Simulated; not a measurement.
A starting guess for ZrFe$_{2}$:

```xyz
6
Lattice="0.0000 3.5435 3.5435 3.5435 0.0000 3.5435 3.5435 3.5435 0.0000" Properties=species:S:1:pos:R:3 pbc="T T T"
Zr     3.5435     3.5435     3.5435
Zr     5.3152     5.3152     5.3152
Fe     0.8859     0.8859     0.8859
Fe     0.8859     2.6576     2.6576
Fe     2.6576     2.6576     0.8859
Fe     2.6576     0.8859     2.6576
```
Starting moments (μB, in the order of the atoms Zr Zr Fe Fe Fe Fe): 0.0 0.0 4.0 4.0 4.0 4.0.

Question: What pressure does r²SCAN in a plane-wave PAW code find here?

Answer: 0.8 GPa.

Question: Cell and atoms are relaxed under the start's symmetry. What changes?

Answer: The volume grows by 0.6 % and the energy changes by 0 meV/atom; space group Fd-3m. Structure at the end of this first relaxation, on a coarse k-mesh:
```xyz
6
Lattice="0.0000 3.5502 3.5502 3.5502 0.0000 3.5502 3.5502 3.5502 0.0000" Properties=species:S:1:pos:R:3 pbc="T T T"
Zr     3.5502     3.5502     3.5502
Zr     5.3252     5.3252     5.3252
Fe     0.8875     0.8875     0.8875
Fe     0.8875     2.6626     2.6626
Fe     2.6626     2.6626     0.8875
Fe     2.6626     0.8875     2.6626
```

The workflow started from an entry of the Crystallography Open Database (COD). Whether it is the stable phase at ambient conditions was not checked. The r²SCAN relaxation kept the symmetry of its start, as lowered by the spin order; whether a distortion lowers the energy is not shown. The runs shown start from the moments given; the last run of the workflow is ferrimagnetic, chosen from 3 collinear starts compared on coarse meshes (ties went to the first, and starts can fall back to one state), not a proven ground state. For itinerant 3d metals, meta-GGAs of the SCAN family and hybrids are commonly reported to give too large moments.

Potentials: the later of the program's two PAW sets.
